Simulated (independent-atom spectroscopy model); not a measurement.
# X-ray reflectivity of W / MgO / Si₃N₄ / MoSe₂ / Si

Calculated: specular X-ray reflectivity by Parratt recursion with Névot-Croce roughness and Henke factors; no beam divergence or background; θ is the grazing angle of incidence, not 2θ. Photon energy 8047.8 eV; layers from the top.

| layer | density (g/cm³) | thickness (nm) | roughness of its top (nm) |
| --- | --- | --- | --- |
| W | 19.01 | 9.6 | 0.8 |
| MgO | 3.48 | 34.3 | 0.67 |
| Si₃N₄ | 3.05 | 26.4 | 0.36 |
| MoSe₂ | 6.33 | 3.06 | 0.43 |
| Si | 2.33 | substrate | 0.88 |

(θ (°), log₁₀ R): (0.060, -0.01), (0.070, -0.01), (0.080, -0.01), (0.090, -0.01), (0.100, -0.01), (0.110, -0.02), (0.120, -0.02), (0.130, -0.02), (0.140, -0.02), (0.150, -0.02), (0.160, -0.02), (0.170, -0.03), (0.180, -0.03), (0.190, -0.03), (0.200, -0.03), (0.210, -0.03), (0.220, -0.04), (0.230, -0.04), (0.240, -0.04), (0.250, -0.04), (0.260, -0.04), (0.270, -0.05), (0.280, -0.05), (0.290, -0.05), (0.300, -0.05), (0.310, -0.06), (0.320, -0.06), (0.330, -0.06), (0.340, -0.07), (0.350, -0.07), (0.360, -0.08), (0.370, -0.08), (0.380, -0.08), (0.390, -0.09), (0.400, -0.09), (0.410, -0.10), (0.420, -0.11), (0.430, -0.11), (0.440, -0.12), (0.450, -0.13), (0.460, -0.14), (0.470, -0.16), (0.480, -0.16), (0.490, -0.17), (0.500, -0.19), (0.510, -0.21), (0.520, -0.25), (0.530, -0.27), (0.540, -0.28), (0.550, -0.30)

Away from its ends the grid shows no minima deeper than 0.02 in log₁₀ R, and log₁₀ R is -0.3 at 0.55°.
